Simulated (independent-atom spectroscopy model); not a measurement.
# HfSiOs: X-ray fluorescence

Material: HfSiOs, density 14.148 g/cm³ (from a DFT-relaxed cell). Calculated with the Sherman equation for a thick sample under monochromatic light: primary fluorescence only, ideal detector. Only a fixed set of main lines is modelled (Kα, Kβ; from Sc Lℓ, Lη, Lα, Lβ1-4,6,15, Lγ1-3; from Gd Mα and Mβ, which are rough), and Siegbahn partners within 80 eV are merged at their weighted mean. Lines under 1 keV or 0.3 % are left out.

Conditions: 20.216 keV photons, incidence 30°, take-off 60° from the surface.

```csv
energy (keV),assignment,relative intensity,depth (μm)
1.645,"Hf Mα1,2",1.9,0.44
1.699,Hf Mβ,0.43,0.32
1.909,"Os Mα1,2",1.4,0.25
1.977,Os Mβ,0.45,0.23
6.960,Hf Lℓ,2.0,1.8
7.822,Os Lℓ,4.0,2.2
7.893,"Hf Lα1,2",52.7,2.2
8.139,Hf Lη,0.93,2.4
8.904,"Os Lα1,2",100.0,2.7
8.905,Hf Lβ4,7.6,2.7
9.023,Hf Lβ6,0.69,2.7
9.023,Hf Lβ1,41.1,2.7
9.163,Hf Lβ3,10.2,2.8
9.336,Os Lη,1.8,2.9
9.346,"Hf Lβ2,15",11.7,2.9
10.176,Os Lβ4,7.2,2.4
10.217,Os Lβ6,1.1,2.4
10.354,Os Lβ1,57.0,2.5
10.511,Os Lβ3,9.1,2.6
10.516,Hf Lγ1,7.0,2.6
10.596,"Os Lβ2,15",17.4,2.6
10.866,"Hf Lγ2,3",3.8,2.4
12.096,Os Lγ1,9.5,2.2
12.466,"Os Lγ2,3",3.5,2.1
```

The depth is the 1/e sampling depth of each line in this geometry.

No peak is listed for Si: its lines are not excited, lie outside the range or fall under the cut.
